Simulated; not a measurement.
Input file:

```yaml
crystal:
  lattice:
    - [3.6278007518, 0.0, 0.0]
    - [-1.8139003759, 3.1417676109, 0.0]
    - [0.0, 0.0, 5.075147983]
  atoms:
    - { symbol: Pt, position: [0.3333333333, 0.6666666667, 0.25] }
    - { symbol: Pt, position: [0.6666666667, 0.3333333333, 0.75] }
    - { symbol: C, position: [0.0, 0.0, 0.0] }
    - { symbol: C, position: [0.0, 0.0, 0.5] }
basis:
  ecutwfc: 420
kpoints:
  mp_grid: { grid: [15, 15, 8] }
hamiltonian:
  xc: pbe
scf:
  occupations: { method: gaussian, width: 0.1 }
output:
  forces: true
  stress: true
  eigenvalues: true
  populations: true
```

Run as
```bash
dft run input.yaml --threads 1 --pin off --max-ram 1331MiB --backend cpu --events-out ev --progress --plain --runs-dir out
```

Theory: DFT PBE, scalar-relativistic, plane waves, PAW.

Abridged output:

```
Pseudopotentials: kind: paw
Pseudopotential: Pt, paw, valence charge 18, recommended cutoff 420 eV (normal)
Pseudopotential: C, paw, valence charge 4, recommended cutoff 420 eV (normal)
Functional definition: PBE
Crystal: 4 atoms, lattice volume = 57.845 Å³
Basis set: ecut = 420 eV, 1133 PW (Γ), exchange–correlation on 50×50×72 points (8 copies of the dense FFT grid, shifted against one another)
Bands: 27, of which v1, the nominal top of the filled ones, is band 22 counted from 1 (21 counted from 0)
Symmetry: 24 space group operations
Space group: P63/mmc (ITA 194), of the structure as read, at distance tolerance 3.9e-5 Å
k-points: 135 of 1800
Initial density: superposition of atomic densities (neutral atoms: chi_scale 0, normalization atom), corrected by the library's trained network
Initial wavefunctions: pseudopotential atomic-orbital guess
Functional: x = pbe(κ = 0.804, μ = 0.21951497), c = pbe(β = 0.06672455)
SCF iter   1: F=—  HF=-25539.469254 eV  |F-HF|=—  |Δ(HF+E_count)|=         —  Δρ=7.44e-3  dr2=1.66e-2  ethr=1.77e-3  ⟨swp⟩=4.3  Hψ=12462  notcnv=0
SCF iter   2: F=—  HF=-25539.469747 eV  |F-HF|=—  |Δ(HF+E_count)|=   4.93e-4  Δρ=4.07e-3  dr2=5.44e-3  ethr=3.78e-5  ⟨swp⟩=2.1  Hψ=6007  notcnv=0
SCF iter   3: F=—  HF=-25539.469242 eV  |F-HF|=—  |Δ(HF+E_count)|=   5.05e-4  Δρ=4.38e-4  dr2=8.30e-5  ethr=1.24e-5  ⟨swp⟩=2.5  Hψ=5422  notcnv=0
SCF iter   4: F=—  HF=-25539.469273 eV  |F-HF|=—  |Δ(HF+E_count)|=   3.12e-5  Δρ=1.26e-4  dr2=1.02e-5  ethr=1.89e-7  ⟨swp⟩=2.6  Hψ=6385  notcnv=0
SCF iter   5: F=—  HF=-25539.469274 eV  |F-HF|=—  |Δ(HF+E_count)|=   8.22e-7  Δρ=4.42e-5  dr2=1.29e-6  ethr=2.32e-8  ⟨swp⟩=2.5  Hψ=5466  notcnv=0
SCF iter   6: F=-25539.469274 eV  HF=-25539.469274 eV  |F-HF|=1.23e-8  |Δ(HF+E_count)|=   4.25e-7  Δρ=1.18e-5  dr2=8.15e-8  ethr=2.27e-10  ⟨swp⟩=4.4  Hψ=14566  notcnv=0
SCF 1 converged in 6 iterations: F = -25539.469274 eV  dr2 = 8.15e-8
SCF converged after 6 iterations
Free energy (F): -25539.469274 eV
Harris-Foulkes:  -25539.469274 eV  (|F-HF|=1.23e-8)
Internal energy: -25539.453997 eV  (E = F + TS)
E sigma→0 (E₀):  -25539.461636 eV
Entropy (-TS):   -0.015277 eV (-3.819 meV/atom)
Fermi energy:    13.674190 eV
--- Per-component energies (eV) ---
  E_band       = -534.716797
  E_kinetic    = 1417.154726
  E_local      = -4161.897617  (includes V_loc(G=0)·N_el)
  E_nonlocal   = 457.121417
  E_hartree    = 1523.923719
  E_xc         = -607.900915
  E_vxc        = -708.958549  (∫ρ·V_xc dr)
  E_paw        = -19103.157407  (= ΣΔE_a)
  E_vpaw       = -585.975064  (= ΣTr[D̂ρ^β])
  E_aug_tail   = 0.000387  (compensation charges beyond the density's cutoff)
  E_ewald      = -5064.698307
  E_smearing   = -0.015277  (= −TS)
--- Forces (eV/Å), atoms counted from 1 ---
  atom   1  Pt     0.00000000     0.00000000     0.00000000
  atom   2  Pt     0.00000000     0.00000000     0.00000000
  atom   3  C      0.00000000     0.00000000     0.00000000
  atom   4  C      0.00000000     0.00000000     0.00000000
--- Stress (GPa, compression-positive) ---
      -29.470955       0.000000       0.000000
        0.000000     -29.470955       0.000000
        0.000000       0.000000     -22.695307
  P = ⅓ Tr σ = -27.2124 GPa (-272.124 kbar)
--- Band table (eV; the first three rows and the last of 135) ---
  k-point 0: bands = ["-84.5907", "-84.5886", "-38.8237", "-38.8237", "-38.8107", "-38.8107", "-38.7902", "-38.7348", "0.9862", "4.7580", "7.0074", "8.9231", "8.9231", "10.5670", "10.5670", "10.6573", "10.6573", "10.8439", "10.8439", "11.0636", "12.7928", "15.3726", "16.0831", "16.0831", "16.1757", "16.1757", "16.4444"]
  k-point 1: bands = ["-84.5906", "-84.5887", "-38.8232", "-38.8232", "-38.8112", "-38.8112", "-38.7881", "-38.7369", "1.0683", "4.3808", "7.4287", "8.9225", "8.9225", "10.2132", "10.2132", "10.7568", "10.7568", "11.0307", "11.1907", "11.1907", "12.8654", "15.1743", "16.0236", "16.0236", "16.0408", "16.0408", "16.4745"]
  k-point 2: bands = ["-84.5904", "-84.5889", "-38.8218", "-38.8218", "-38.8126", "-38.8126", "-38.7821", "-38.7429", "1.3124", "3.6552", "8.2754", "8.9425", "8.9425", "9.7949", "9.7949", "10.8946", "11.0189", "11.0189", "11.5571", "11.5571", "13.0743", "14.7303", "15.7478", "15.7478", "15.8624", "15.8624", "16.5042"]
  k-point 134: bands = ["-84.5894", "-84.5894", "-38.8311", "-38.8311", "-38.8275", "-38.8275", "-38.7560", "-38.7560", "3.2970", "3.2970", "7.9678", "7.9678", "10.0380", "10.0380", "10.3047", "10.3047", "11.4756", "11.4756", "11.5701", "11.5701", "13.2130", "13.2130", "13.6524", "13.6524", "15.1120", "15.1120", "20.3181"]
--- Löwdin populations: 4 sites ---
  site symbol q [e]
     0     Pt     17.3180
     1     Pt     17.3180
     2      C      4.6013
     3      C      4.6013
  spilling = 0.003670 (of n_electrons = 44.000000)
```

The run converged.

Spin–orbit coupling is left out, which can shift energies with elements as heavy as these.

Time and hardware: the PBE single point behind this (4 atoms in its input) took 19 s (wall time) on one thread (processor not recorded). The program was a development build.
